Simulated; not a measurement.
Starting cell, MoSe2 (2H-MoS2 type, space group P6_3/mmc):

```
CELL_PARAMETERS angstrom
      3.27700     0.00000     0.00000
     -1.63850     2.83796     0.00000
      0.00000     0.00000    12.73102
ATOMIC_POSITIONS crystal
  Mo 0.33333 0.66667 0.25000
  Mo 0.66667 0.33333 0.75000
  Se 0.33333 0.66667 0.61852
  Se 0.66667 0.33333 0.11852
  Se 0.66667 0.33333 0.38148
  Se 0.33333 0.66667 0.88148
```

In each cell atom 1 (Mo, nearest neighbour Se at 2.526 Å; its periodic images, 3.3 Å or more away, move with it) moves by s·(-0.649, -0.374, 0.663) (towards the nearest neighbour), the rest being held.

Calculation: PBE-D3(BJ) (plane waves to 420 eV, PAW, scalar-relativistic). k mesh 9×9×2 (Γ-centred), Fermi-Dirac smearing 0.05 eV. Energies are smeared free energies. Left out: 3 of 11 points, with atoms too close for the PAW data. As the smearing reaches across the gap at some points, energies and forces of such displacements shift with the k mesh and the smearing. MoSe2 is run without spin polarisation. MoSe2 was relaxed with its symmetry unable to fall. The PAW data are the program's earlier set. ΔE is measured from the undisplaced structure. The last digit holds for this mesh only.

```csv
s (Å),ΔE (meV/cell)
-0.608,withheld
-0.456,2177.3
-0.304,986.7
-0.152,247.5
0.000,0.0
0.152,253.1
0.304,1049.0
0.456,2504.2
```

Problem. Fit a polynomial form (powers 2, 3, 4) to the given rows and predict ΔE at s = -0.608.

Solution. Least squares on the 7 given rows: ΔE = (10810)·s² + (1673)·s³ + (2133)·s⁴, in meV/cell with s in Å; root-mean-square residual 9.03 meV/cell. At -0.608 the fit gives 3911.5 meV/cell; the calculation gives 3716.2 meV/cell, so the extrapolation is off by 195.3 (+5.3 %). The quadratic term alone would give 3996.1 meV/cell.

(A displaced cell: forces are minus the slopes of the energy, force constants its curvatures, and phonons follow from these.)
